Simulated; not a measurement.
NaLiCdS₂ in space group P3m1 (No. 156; Pearson symbol hP5) at seven volumes, PBEsol in a plane-wave PAW code, shape and atoms relaxed at each. One row is withheld.

| V (Å³/atom) | P (GPa) | gap on the k-mesh (eV) |
|---|---|---|
| 18.263 | 4.42 | 1.81 |
| 18.865 | 2.68 | 1.75 |
| 19.467 | 1.22 | 1.69 |
| 20.069 | 0.00 | 1.62 |
| 20.671 | ? | ? |
| 21.273 | -1.86 | 1.48 |
| 21.875 | -2.55 | 1.43 |

Fit the shown pressures and predict the withheld one.

Third-order Birch–Murnaghan: P = (3/2)B₀(x^(7/2) − x^(5/2))[1 + (3/4)(B′ − 4)(x − 1)] with x = (V₀/V)^(2/3). Least squares on the six rows gives V₀ = 20.071 Å³/atom, B₀ = 36.90 GPa, B′ = 5.06. At V = 20.671, x = 0.9806 and P = -1.01 GPa. The run itself gave -1.02 GPa.

Do the same for the gap.

A parabola in y = ln(V/V₀) gives E_g = 1.62 + (-2.2)y + (-1)y² eV; at y = 0.0295 that is 1.56 eV. The run gave 1.55 eV.

The workflow started from a Materials Project entry (that database holds measured and hypothetical structures alike); the Crystallography Open Database copy checked does not list it. Its standing as an ambient phase is unchecked. Symmetry was held in the PBEsol relaxation; its stability against distortions is not shown here. Scalar-relativistic: spin–orbit coupling is off unless named, which matters more the heavier the elements.

Potentials: the later of the program's two PAW sets.
